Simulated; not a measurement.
Hg3S2F2 in space group I2_13 (No. 199; Hg on 12b, S on 8a, F on 8a) under volume change, plane-wave PAW LDA, atoms relaxed at each volume in a fixed cubic cell.

| V (Å³/atom) | E − E(relaxed) (meV/atom) | P (GPa) | gap on the k-mesh (eV) |
|---|---|---|---|
| 16.479 | 26.7 | 5.96 | 1.95 |
| 17.022 | ___ | ___ | ___ |
| 17.566 | ___ | ___ | ___ |
| 18.109 | 0.0 | 0.00 | 1.97 |
| 18.652 | 2.0 | -1.10 | 1.94 |
| 19.195 | 7.2 | -1.88 | 1.89 |
| 19.739 | 14.8 | -2.59 | 1.83 |

### Question
What belongs in the gaps?

### Answer

- 17.566, E − E(relaxed) (meV/atom): 2.5
- 17.566, P (GPa): 1.51
- 17.566, gap on the k-mesh (eV): 1.98
- 17.022, E − E(relaxed) (meV/atom): 10.8
- 17.022, P (GPa): 3.47
- 17.022, gap on the k-mesh (eV): 1.97

### Question
What does a third-order Birch–Murnaghan fit give for V₀, B₀ and B′?

### Answer
V₀ = 18.12 Å³/atom, B₀ = 43.0 GPa, B′ = 8.2.

The first step of the workflow began from a Materials Project structure, measured or hypothetical; the Crystallography Open Database files this formula in space group No. 199, but the cells were not matched. Its standing as an ambient phase is unchecked. Symmetry was held in the LDA relaxation; its stability against distortions is not shown here. Spin–orbit coupling is left out wherever it is not named.

Potentials: the later of the program's two PAW sets.
